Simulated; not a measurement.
Computed with DFT PBE, scalar-relativistic, plane waves, PAW.

Settings: cutoff 420 eV, Γ-centred mesh 10×10×10 on the computed 4-atom cell, Gaussian smearing of 0.10 eV; no spin polarisation.

```yaml
crystal:
  lattice:
    - [4.10302, -0.08439, -0.03570]
    - [-0.08439, 4.02310, 0.03405]
    - [-0.03570, 0.03405, 4.10108]
  atoms:
    - { symbol: Na, position: [0.00972, 0.98988, 0.00893] }
    - { symbol: Al, position: [0.98464, 0.49563, 0.50229] }
    - { symbol: Al, position: [0.50620, 0.00242, 0.49745] }
    - { symbol: Al, position: [0.49945, 0.51206, 0.99133] }
```

(1) Is this geometry at equilibrium? Which atom feels the largest force?

(2) Give all forces and the stress.

Results:

(1) It isn't. Atom 1 (Na) feels (-0.13, 0.33, -0.21) eV/Å, 0.407 eV/Å in size.

(2)
| atom | Fx | Fy | Fz |
| --- | --- | --- | --- |
| Na1 | -0.126 | 0.325 | -0.211 |
| Al2 | 0.262 | 0.051 | 0.031 |
| Al3 | -0.139 | -0.042 | 0.081 |
| Al4 | 0.002 | -0.334 | 0.099 |
Stress (GPa, compression positive):
```
 7.30  2.08  0.62
 2.08  8.79 -0.85
 0.62 -0.85  6.69
```

Cost: the PBE single point behind this (4 atoms in its input) took 47 s on one thread (processor not recorded). The program was a development build.
